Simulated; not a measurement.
One crystal and one scan (energy over volume and axial ratio) at two levels, PBE-D3(BJ) (plane waves to 420 eV, PAW, scalar-relativistic) and r2SCAN+rVV10 (plane waves to 500 eV, PAW, scalar-relativistic), each from its own relaxed cell and on its own mesh. The cell shown is that of PBE-D3(BJ).

HfS₂ (CdI2 type)

```xyz
3
Lattice="3.6057 0.0000 0.0000 -1.8029 3.1226 0.0000 0.0000 0.0000 5.7676" Properties=species:S:1:pos:R:3 pbc="T T T"
Hf     0.0000     0.0000     0.0000
S      0.0000     2.0818     1.4564
S      1.8029     1.0409     4.3112
```

Two coordinates are scanned: the volume, and the ratio of the stretch along z (the conventional c axis) to the stretch across it. Atoms keep their fractional coordinates.

E stands for the smeared free energy. HfS2 is run without spin polarisation. HfS2 was relaxed with its symmetry unable to fall. Spin-orbit coupling is left out, though Hf is heavy. As the atoms are clamped, bonds stretch with the cell, which overstates energies and stresses. Percentages come from the unrounded values.

| quantity | PBE-D3(BJ) | r2SCAN+rVV10 | PBE-D3(BJ) − r2SCAN+rVV10 |
|---|---|---|---|
| Lattice constant a (Å) | 3.606 | 3.630 | -0.024 (-0.7 %) |
| Lattice constant c (Å) | 5.768 | 5.879 | -0.111 (-1.9 %) |
| Relaxed volume (Å³/atom) | 21.65 | 22.37 | -0.72 (-3.2 %) |
| Band gap of the relaxed cell, no spin-orbit coupling (eV) | 0.85 | 1.33 | -0.48 (-36 %) |
| Modulus against c/a change at fixed volume, (3/4V)·∂²E/∂(ln c/a)² (fit, atoms clamped) (GPa) | 42 | 42 | 0 |

PBE-D3(BJ) gives the lower value for: lattice constant a; lattice constant c; relaxed volume; band gap of the relaxed cell, no spin-orbit coupling. They agree on: modulus against c/a change at fixed volume (within 1.5 %).

(A scan under strain: stresses follow from slopes of the energy per volume, elastic moduli from its curvatures.)
